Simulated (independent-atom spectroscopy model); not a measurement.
X-ray reflectivity of C / AlN / Nb₂O₅ / Si

Model calculation of the specular X-ray reflectivity by Parratt recursion with Névot-Croce roughness and Henke factors; no beam divergence or background; θ is the grazing angle of incidence, not 2θ. Photon energy 17479.3 eV; layers from the top.

```
layer  density (g/cm³)  thickness (nm)  roughness of its top (nm)
    C             2.18            17.7                       0.48
  AlN             3.04            9.81                       0.25
Nb₂O₅             3.96            5.25                       0.32
   Si             2.33       substrate                       0.96
```

```csv
θ (°),log₁₀ R
0.06,0.00
0.07,0.00
0.08,0.00
0.09,0.00
0.1,0.00
0.11,-0.14
0.12,-0.92
0.13,-0.74
0.14,-0.79
0.15,-1.18
0.16,-2.14
0.17,-2.25
0.18,-1.79
0.19,-1.84
0.2,-2.27
0.21,-3.74
0.22,-2.60
0.23,-2.13
0.24,-2.03
0.25,-2.14
0.26,-2.47
0.27,-3.12
0.28,-3.93
0.29,-3.25
0.3,-3.05
0.31,-3.17
0.32,-3.54
0.33,-3.77
0.34,-3.40
0.35,-3.16
0.36,-3.10
0.37,-3.20
0.38,-3.43
0.39,-3.76
0.4,-4.07
0.41,-4.21
0.42,-4.27
0.43,-4.25
0.44,-4.02
0.45,-3.78
0.46,-3.63
0.47,-3.62
0.48,-3.74
0.49,-4.02
0.5,-4.53
0.51,-4.95
0.52,-4.57
0.53,-4.36
0.54,-4.38
0.55,-4.58
0.56,-4.74
0.57,-4.53
0.58,-4.27
0.59,-4.14
0.6,-4.15
0.61,-4.31
0.62,-4.66
0.63,-5.47
0.64,-6.05
0.65,-5.00
```

The reflectivity stays below one half from 0.12° on. Away from its ends the grid shows 9 minima deeper than 0.02 in log₁₀ R, and log₁₀ R is -5.0 at 0.65°.
